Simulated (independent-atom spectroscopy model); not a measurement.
**Data sheet for Sm₇Rh₃ from an independent-atom model**

Density 8.231 g/cm³ (from a DFT-relaxed cell); formula mass 1360 g/mol; mass fractions Sm 77.3 %, Rh 22.7 %.

**X-ray fluorescence.** Calculated with the Sherman equation for a thick sample under monochromatic light: primary fluorescence only, ideal detector. Only a fixed set of main lines is modelled (Kα, Kβ; from Sc Lℓ, Lη, Lα, Lβ1-4,6,15, Lγ1-3; from Gd Mα and Mβ, which are rough), and Siegbahn partners within 80 eV are merged at their weighted mean. Lines under 1 keV or 0.3 % are left out.

Conditions: 12 keV photons, incidence 30°, take-off 60° from the surface.

```tsv
energy (keV)	assignment	relative intensity	depth (μm)
2.696	Rh Lα1,2	1.8	0.68
2.834	Rh Lβ1	0.73	0.75
2.906	Rh Lβ3,4	0.32	0.79
4.993	Sm Lℓ	3.4	1.6
5.589	Sm Lη	1.5	1.9
5.633	Sm Lα1,2	100.0	2.0
6.196	Sm Lβ4	9.2	2.2
6.206	Sm Lβ1	66.3	2.2
6.317	Sm Lβ3	13.7	2.3
6.370	Sm Lβ6	1.1	2.3
6.587	Sm Lβ2,15	20.5	2.4
7.183	Sm Lγ1	9.3	1.8
7.482	Sm Lγ2,3	4.0	1.7
```

The depth is the 1/e sampling depth of each line in this geometry.

**Electron mean free paths.** Calculated: TPP-2M for λ, Dirac partial waves of free atoms for elastic scattering, and the effective attenuation length L = λ(1 − 0.738 ω), ω being the single-scattering albedo. The TPP-2M gap parameter is set to 0, which shortens the paths if the solid is an insulator. Both formulas are extrapolated above 2 keV.

TPP-2M valence count per formula unit: 90; free-electron plasmon energy 21.2 eV.

```csv
energy (eV),inelastic λ (nm),elastic (nm),transport (nm),albedo,attenuation length (nm)
100,0.486,0.264,1.52,0.242,0.399
200,0.630,0.397,1.67,0.274,0.502
259,0.724,0.454,1.76,0.292,0.568
2000,3.07,1.27,9.90,0.237,2.54
3000,4.25,1.58,16.7,0.203,3.61
5000,6.45,2.11,33.8,0.160,5.69
10000,11.5,3.20,92.7,0.111,10.6
```

**Photoelectron survey.** Simulated survey. Each area is atoms × Dirac-Hartree-Slater cross section × dipole angular factor (unpolarised light) × TPP-2M mean free path, with flat transmission and tabulated elemental binding energies, so there are no chemical shifts. The TPP-2M gap parameter is set to 0, which shortens the paths if the solid is an insulator. At this photon energy non-dipole terms are ignored and TPP-2M is extrapolated. Listed are full shells bound by more than 14 eV, with kinetic energy above 150 eV and area above 1 % of the strongest (a doublet is listed only if both partners pass the cuts on binding and kinetic energy, and then whole if its stronger partner passes 1 %); Auger lines and the 2s levels of N, O and F are left out, and shallow levels are bands in real solids.

Conditions: photon energy 2984.3 eV, 45° between source and analyser.

Peaks as binding energy (eV) (assignment, relative intensity): 21.3 (Sm 5p, 4.6), 37.4 (Sm 5s, 1.7), 47.3 (Rh 4p3/2, 2.5), 50.5 (Rh 4p1/2, 1.4), 81.4 (Rh 4s, 1.4), 129.0 (Sm 4d, 36.8), 247.4 (Sm 4p3/2, 20.8), 265.6 (Sm 4p1/2, 10.8), 307.2 (Rh 3d5/2, 8.9), 311.9 (Rh 3d3/2, 6.2), 347.2 (Sm 4s, 8.6), 496.5 (Rh 3p3/2, 14.4), 521.3 (Rh 3p1/2, 7.7), 628.1 (Rh 3s, 6.4), 1083.4 (Sm 3d5/2, 100.0), 1110.9 (Sm 3d3/2, 70.0), 1419.8 (Sm 3p3/2, 62.5), 1541.0 (Sm 3p1/2, 29.5), 1723.0 (Sm 3s, 18.0).
